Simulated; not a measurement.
According to PBE (plane waves, PAW), CdSe in the rock salt structure (Fm-3m) relaxes to a = 5.737 Å. Se has 6 nearest neighbours from 2.87 Å (octahedral); Cd has 6 nearest neighbours from 2.87 Å (octahedral). Its formation energy from the elements is -0.48 eV/atom, with no fitted shifts.

Electronic character: metallic (no gap).

The bulk modulus is 60.1 GPa.

This is a known high-pressure phase of the composition, computed here at zero pressure and temperature. The PBE relaxation kept the symmetry of its start; whether a distortion lowers the energy is not shown. The references are the lowest solids computed at this level, not always the standard phases. Spin–orbit coupling is left out wherever it is not named.

Potentials: the later of the program's two PAW sets.
